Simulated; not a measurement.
Method: DFT PBE, scalar-relativistic, plane waves, PAW. All cells share a 420 eV cutoff and Γ-centred k meshes spaced at most about 0.3 Å⁻¹ (about 0.25 or finer for metals, 2π included). No spin polarisation.

All energies are static (0 K, no zero-point motion).

Two forms of InBiS₃ were relaxed alike.

A.

```xyz
5
Lattice="4.9832 0.0000 0.0000 0.0000 4.9832 0.0000 0.0000 0.0000 4.9832" Properties=species:S:1:pos:R:3 pbc="T T T"
In    0.0000    0.0000    0.0000
Bi    2.4916    2.4916    2.4916
S     2.4916    0.0000    0.0000
S     0.0000    2.4916    0.0000
S     0.0000    0.0000    2.4916
```

B.

```xyz
5
Lattice="5.2577 0.0000 0.0000 0.0000 5.2577 0.0000 0.0000 0.0000 5.2577" Properties=species:S:1:pos:R:3 pbc="T T T"
In    0.0000    0.0000    0.0000
Bi    2.6289    2.6289    2.6289
S     2.6289    2.6289    0.0000
S     0.0000    2.6289    2.6289
S     2.6289    0.0000    2.6289
```

**Question.** Which arrangement of the elements on these sites is preferred, and by what margin?

**Answer.** A is lower, by 58 meV/atom. The two share one framework of sites and differ in which element sits where. A has the cubic perovskite type, space group Pm-3m (No. 221), 24.7 Å³/atom and no gap on its mesh; B has the cubic perovskite type, space group Pm-3m (No. 221), 29.1 Å³/atom and no gap. Counting S atoms around Bi and In (those within 1.25 times the shortest such distance or 1.15 times the sum of covalent radii; the shortest distance is added where it is long for a bond), A has In 6, Bi 12 from 3.5 Å and B has In 12 from 3.7 Å, Bi 6. The denser one is the lower, and pressure would at first widen the difference. Even the lower one lies +0.19 eV/atom against the reference forms of the elements (uncorrected), so neither is stable at this level. Both come from invented guesses.

These runs have no spin–orbit coupling, which can matter for Bi. The zero gap of Pm-3m at 24.7 Å³/atom, Pm-3m at 29.1 Å³/atom may come from the functional, which often closes small gaps. Cells relaxed within their symmetry can be saddle points.
